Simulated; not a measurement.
ScCuO₂:
```yaml
crystal:
  lattice:
    - [1.60785, 0.92829, 5.67738]
    - [-1.60785, 0.92829, 5.67738]
    - [0.00000, -1.85658, 5.67738]
  atoms:
    - { symbol: Sc, position: [0.50000, 0.50000, 0.50000] }
    - { symbol: Cu, position: [0.00000, 0.00000, 0.00000] }
    - { symbol: O, position: [0.89304, 0.89304, 0.89304] }
    - { symbol: O, position: [0.10696, 0.10696, 0.10696] }
```

Relaxed with r²SCAN. Special points in fractions of this cell's reciprocal vectors: Γ (0.000, 0.000, 0.000); T (0.500, 0.500, 0.500); H2 (0.816, 0.184, 0.500); H0 (0.500, -0.184, 0.184); L (0.500, 0.000, 0.000); S0 (0.342, -0.342, 0.000); S2 (0.658, 0.000, 0.342); F (0.500, 0.000, 0.500).

### Question
List the band energies nearest the valence-band maximum at these points for plane-wave PAW r²SCAN.

### Answer
In eV from the valence-band maximum; about four levels below and three above (degenerate sets whole), none deeper than 8.9 eV; points with the same levels are listed once.

```json
[
 {"k": "Γ", "below": "-1.41 -1.41 -1.03 -1.03", "above": "2.84 3.68 3.68"},
 {"k": "T", "below": "-1.40 -1.40 -0.40 -0.40", "above": "3.65 3.65 4.16"},
 {"k": "H2", "below": "-1.28 -0.93 -0.72 -0.03", "above": "3.44 4.28 4.47"},
 {"k": "L", "below": "-0.97 -0.72 -0.65 0.00", "above": "2.47 3.98 4.81"},
 {"k": "S0", "below": "-1.30 -0.93 -0.71 -0.02", "above": "3.41 4.32 4.44"},
 {"k": "F", "below": "-1.08 -0.97 -0.88 -0.13", "above": "3.36 3.74 4.37"}
]
```

Space group R-3m. The first step of the workflow began from a Materials Project structure, measured or hypothetical; the Crystallography Open Database files this formula in space group No. 166, but the cells were not matched. Its standing as an ambient phase is unchecked. The r²SCAN relaxation kept the symmetry of its start; whether a distortion lowers the energy is not shown. The run is not spin-polarised. No Hubbard U is applied.

Potentials: the later of the program's two PAW sets.
